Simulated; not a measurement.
AlSiCN (R3m), relaxed with PBEsol (plane waves, PAW): a = b = 3.115 Å, c = 15.224 Å, α = β = 90.00°, γ = 120.00°.

```
Quantity              Result
--------------------  ------
gap (eV)                none
ΔH_f (eV/atom)         -0.40
B₀ by P(V) fit (GPa)     185
```

Question: The same phase is relaxed and computed with PBE in the same code. What are the cell and these values now?

Answer: a = 3.135 Å, b = 3.135 Å, c = 15.313 Å, α = 90.00°, β = 90.00°, γ = 120.00°.

* **gap (eV)**: 0.07
* **ΔH_f (eV/atom)**: -0.32
* **B₀ by P(V) fit (GPa)**: 176

Typed or built starts, not in the databases checked: AlSiCN, R3m (Al on 3a, N on 3a, Si on 3a, C on 3a). All cells were relaxed under the symmetry of their starts (and spin orders); stability against distortions was not tested throughout.

Potentials: the later of the program's two PAW sets.

The program is a plane-wave DFT code.

Formation energies count from the lowest solids of the elements computed at the same level, not from gases.
